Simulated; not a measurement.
# LuC (zincblende structure)

Computed with an electronic-structure code (plane waves, PAW, 500 eV cutoff): r²SCAN, scalar-relativistic, no spin polarisation, Γ-centred 12×12×12 mesh, 0.05 eV Gaussian smearing. The datasets are the program's generated set soft_2.

```cif
data_structure
_symmetry_space_group_name_H-M 'F-43m'
_symmetry_Int_Tables_number 216
_cell_length_a 5.2583
_cell_length_b 5.2583
_cell_length_c 5.2583
_cell_angle_alpha 90.000
_cell_angle_beta 90.000
_cell_angle_gamma 90.000
_cell_volume 145.39
loop_
_atom_site_label
_atom_site_type_symbol
_atom_site_symmetry_multiplicity
_atom_site_Wyckoff_symbol
_atom_site_fract_x
_atom_site_fract_y
_atom_site_fract_z
_atom_site_occupancy
Lu1 Lu 4 a 0.00000 0.00000 0.00000 1
C1 C 4 d 0.25000 0.25000 0.75000 1
```

The structure was built from a prototype; whether the compound forms in it isn't claimed.

The cell above was scaled in volume, its shape and atoms being fixed by the lattice's symmetry. Energies are counted from the cell above.

The cell is relaxed to zero pressure at this level.

| V (Å³/atom) | ΔE (meV/atom) | P (GPa) |
| --- | --- | --- |
| 17.45 | 8.9 | 4.1 |
| 17.81 | 2.1 | 2.0 |
| 18.17 | 0.0 | 0.0 |
| 18.54 | 2.1 | -1.8 |
| 18.90 | 8.1 | -3.4 |
| 19.45 | 23.6 | -5.6 |

Question: What do the points give for the equilibrium volume, the bulk modulus and its pressure derivative (third-order Birch–Murnaghan)?

Answer: V0 = 18.17 Å³/atom, B0 = 94 GPa, B0′ = 3.5.

B0·V0 = 93.5 GPa × 18.17 Å³ = 10.61 eV/atom sets the scale: near the minimum ΔE ≈ ½ B0 V0 x², with x = V/V0 − 1, and a pressure of 0.9 GPa squeezes the volume by about 1 %. At the ends of the curve: x = −4.0 % predicts 8.4 meV/atom and the run gives 8.9; x = +7.0 % predicts 26.1 meV/atom and the run gives 23.6. The lopsidedness is anharmonic: atoms resist being pushed together more than being pulled apart.

Spin–orbit coupling, which matters for such heavy elements, is left out. The cell is a metal with an odd number of electrons, and spin polarisation wasn't tried.

Cost: 6 of the runs behind this (r2SCAN single point; inputs of 2 atoms) took 5.6 to 29 s of wall time each (median 5.9 s), on 2 threads of Arm Neoverse V2. Launch command: `dft run input.yaml --threads 2 --pin off --max-ram 2662MiB --backend cpu --events-out ev --progress --plain --runs-dir out`. The hosts were shared, and the program was a development build.
